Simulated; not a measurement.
With PBE in a plane-wave PAW code, NiTe2 in the CdI2 type structure (P-3m1) relaxes to a = 3.885 Å, c = 5.355 Å. Ni has 6 nearest neighbours from 2.60 Å (octahedral); Te has 3 nearest neighbours from 2.60 Å (trigonal pyramidal). Its formation energy from the elements is -219 meV/atom, with no fitted shifts.

Electronic character: metallic (no gap). The magnetic state found is non-magnetic (starting moments vanished).

The bulk modulus is 38.3 GPa.

The workflow started from an entry of the Crystallography Open Database (COD). Its standing as an ambient phase is unchecked. Symmetry was held in the PBE relaxation; whether a distortion lowers the energy is not shown. The workflow began spin-polarised and lost its moments. A crystal of weakly bound layers computed without a dispersion correction: the cell and the soft elastic constants depend strongly on that. The references are the lowest solids computed at this level, not always the standard phases. Spin–orbit coupling is left out wherever it is not named.

Potentials: the later of the program's two PAW sets.
